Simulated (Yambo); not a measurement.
Quantum ESPRESSO input (PBEsol, PseudoDojo standard norm-conserving files, scalar-relativistic) whose wavefunctions are converted with p2y:

```
&CONTROL
  calculation = 'nscf'
  pseudo_dir = './pseudo'
  outdir = './out'
/
&SYSTEM
  ibrav = 0
  nat = 3
  ntyp = 3
  ecutwfc = 82.3
  ecutrho = 329.2
  occupations = 'fixed'
  force_symmorphic = .true.
  nbnd = 221
/
&ELECTRONS
  conv_thr = 3.0000000000000004e-09
  diago_full_acc = .true.
  diago_thr_init = 1e-08
/
ATOMIC_SPECIES
Te 127.6000 Te.upf
I 126.9045 I.upf
Bi 208.9804 Bi.upf
CELL_PARAMETERS angstrom
  4.343318767144   0.000000000000   0.000000000000
 -2.171659383572   3.761424389081   0.000000000000
  0.000000000000   0.000000000000   6.804410673000
ATOMIC_POSITIONS crystal
Te   0.666666667000   0.333333333000   0.668410489000
I   0.333333333667   0.666666666333   0.230264106800
Bi   0.000000000333   0.000000000000   0.920635404300
K_POINTS automatic
3 3 1 0 0 0
```

Yambo's initialisation report on symmetry, reciprocal space, the k grid and the gaps on this mesh:

```
  [02.02] Symmetries
  ==================

  Inversion symmetry    : yes
  Spatial inversion     : no
  Inversion index       :   7
  K-space Time-reversal : yes
  Magnetic symmetries   : no
  Time-reversal derived K-space symmetries:   7  12
  Group table correct   : yes
  Symmetries units      :  [cc]

  [02.03] Reciprocal space
  ========================

  nG shells         :   3344
  nG charge         :   75621
  nG WFs            :  11053
  nC WFs            :   9498
  G-vecs. in first 80 shells:  [ Number ]
     1    3    9   11   23   35   37   43   55
    67   73   85   97   99  111  123  135  147
   159  183  185  197  221  233  245  251  263
    287   299   311   313   325   337   361   367   379
    391   403   415   439   451   463   487   511   523
    525   537   561   573   579   591   603   615   627
    651   663   687   699   711   723   747   749   761
    773   797   809   833   845   857   881   905   929
    953   965   977   989  1001  1025  1049  1061
  ...
  Shell energy in first 80 shells:  [ mHa ]
    0.00000      119.385      390.686      477.541      510.071      868.227      1074.47      1172.06      1291.44
    1465.15      1562.74      1649.60      1682.13      1910.17      2040.28      2246.52      2300.85      2637.21
    2734.80      2854.18      2984.63      3082.22      3212.34      3375.32      3472.91      3516.17      3635.56
    3809.27      3993.71      4156.69      4297.87      4547.38      4590.64      4644.96      4688.23      4688.56
    4807.61      5078.91      5165.77      5198.30      5426.34      5469.93      5556.45      5719.43      5762.69
    5849.88      5860.61      6153.38      6240.57      6250.97      6370.35      6500.80      6598.39      6728.51
    6989.08      7021.94      7032.67      7325.44      7412.62      7423.03      7542.41      7640.66      7672.86
    7814.04      7900.57      8031.35      8063.55      8161.13      8204.40      8323.78      8497.49      8584.68
    8681.94      8812.72      8986.10      9203.40      9235.60      9278.86      9333.19      9366.05
  ...

  [02.04] K-grid lattice
  ======================

  Compatible Grid is   : 2D
  Base K vectors       :  K_min[ 1 ]  K_min[ 2 ]  K_min[ 3 ]
  K_min[ 1 ] : -0.33333     -0.52042E-13   0.0000     [rlu]
  K_min[ 2 ] :  0.333333 -0.333333  0.000000 [rlu]
  Grid dimensions      :  3  3
  K lattice UC volume  :  0.036740 [a.u.]

  IBZ K-points                                      :  3
  BZ  K-points                                      :   9

  K/Q-points units:
  rlu = crystal or reduced units; cc = cartesian coordinates; iku = interal k-units

  K [1]          [rlu]:  0.000000  0.000000  0.000000
         WF components:   9439
  K [2]          [rlu]:  0.000000  0.333333  0.000000
         WF components:   9438
  K [3]          [rlu]:  0.333333  0.333333  0.000000
         WF components:   9498

  [02.05] Energies & Occupations
  ==============================

  [X] === General ===
  [X] Electronic Temperature                        :  0.000000  0.000000 [eV K]
  [X] Bosonic    Temperature                        :  0.000000  0.000000 [eV K]
  [X] Finite Temperature mode                       : no
  [X] El. density                                   :  0.34184E+24 [cm-3]
  [X] Fermi Level                                   :  6.281081 [eV]

  [X] === Gaps and Widths ===
  [X] Conduction Band Min                           :  2.034895 [eV]
  [X] Valence Band Max                              :  0.000000 [eV]
  [X] Filled Bands                                  :  19
  [X] Empty Bands                                   :   20  221
  [X] Direct Gap                                    :  2.034895 [eV]
  [X] Direct Gap localized at k                     :  2
  [X] Indirect Gap                                  :  2.034895 [eV]
  [X] Indirect Gap between kpts                     :  2  2
  [X] Last valence band width                       :  1.135194 [eV]
  [X] 1st conduction band width                     :  1.758913 [eV]
```
The gaps are PBEsol values on this mesh alone; only operations without fractional translations are kept.

Spin-orbit coupling is not included.

Geometry relaxed with PBE+D3(BJ).
